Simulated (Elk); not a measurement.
## Core-level binding energy of Hg in TiHg

```
CELL_PARAMETERS angstrom
0.00000 3.00900 4.04100
3.00900 0.00000 4.04100
3.00900 3.00900 0.00000
ATOMIC_POSITIONS crystal
Ti 0.25000 0.25000 0.25000
Ti 0.75000 0.75000 0.75000
Hg 0.00000 0.00000 0.00000
Hg 0.50000 0.50000 0.50000
```

The cell is entry 1522697 of the Crystallography Open Database, unrelaxed.

Level of theory: DFT with LDA, scalar-relativistic, in Elk 11.2.3 (with local patches); a Γ-centred 7×7×7 k mesh, Fermi–Dirac smearing of 0.082 eV, R·Kmax = 7, lmax = 8, sphere radii Ti 2.31, Hg 2.70 bohr, no spin polarisation. all-electron APW+lo with Dirac cores.

Spin–orbit coupling is left out of the bands (the Dirac cores keep it), which matters for the heavy atoms. Elk's basis wasn't converged run by run.

Part or all of an electron is taken from a core state of atom 3 (Hg) and put into the lowest empty bands, so the cell stays neutral. The hole repeats at 4.3 Å and is shared by both spins, which makes its energy higher than that of a spin-polarised hole, most of all for deep s shells.


```json
{"hole": "0.50 in 4f7/2", "ground-state level below the Fermi level (eV)": "91.82", "ΔE per electron (eV)": "95.65", "level below the new Fermi level (eV)": "?", "valence charge drawn into the sphere (e)": "0.377"}
{"hole": "1.00 in 4f7/2", "ground-state level below the Fermi level (eV)": "91.82", "ΔE per electron (eV)": "99.70", "level below the new Fermi level (eV)": "108.01", "valence charge drawn into the sphere (e)": "0.740"}
```

Question: What belongs in the row "0.50 in 4f7/2", column "level below the new Fermi level (eV)"?

Answer: 99.68.

Question: Which two entries should agree by Slater's transition-state argument, and do they?

Answer: The level at half a hole and the energy of the whole hole: 99.68 against 99.70 eV, a difference of -0.01 eV. The whole hole costs 7.9 eV more than the depth of the ground-state level.

Question: Replace the atom by Tl (the equivalent core). How alike is the screening?

Answer: The sphere gains 0.785 e over the ground state, against 0.740 e of valence charge with the whole hole.

The d density of states in the atom's sphere (states/eV, from each run's Fermi level), which dipole absorption from the hole's shell reaches:

```
E (eV)  ground state  whole hole    Z+1
  -1.0         0.072       0.048  0.048
  -0.5         0.105       0.052  0.052
   0.0         0.098       0.044  0.044
   0.5         0.060       0.032  0.032
   1.0         0.058       0.062  0.062
   1.5         0.135       0.096  0.096
   2.0         0.106       0.056  0.056
   2.5         0.052       0.033  0.033
   3.0         0.034       0.023  0.023
   3.5         0.028       0.030  0.031
   4.0         0.037       0.031  0.030
   4.5         0.037       0.028  0.028
   5.0         0.035       0.025  0.024
   5.5         0.034       0.023  0.023
   6.0         0.033       0.036  0.036
   6.5         0.042       0.061  0.062
   7.0         0.061       0.068  0.067
   7.5         0.071       0.067  0.066
   8.0         0.067       0.090  0.089
   8.5         0.082       0.085  0.083
   9.0         0.088       0.081  0.083
   9.5         0.073       0.105  0.106
```

Timing: 4 timed runs behind this (inputs of 4 atoms) took 60 to 85 s of wall time each, on one thread of Intel Xeon Platinum 8488C (Sapphire Rapids). Launch command: `OMP_NUM_THREADS=1 elk`. The hosts were shared with other jobs.
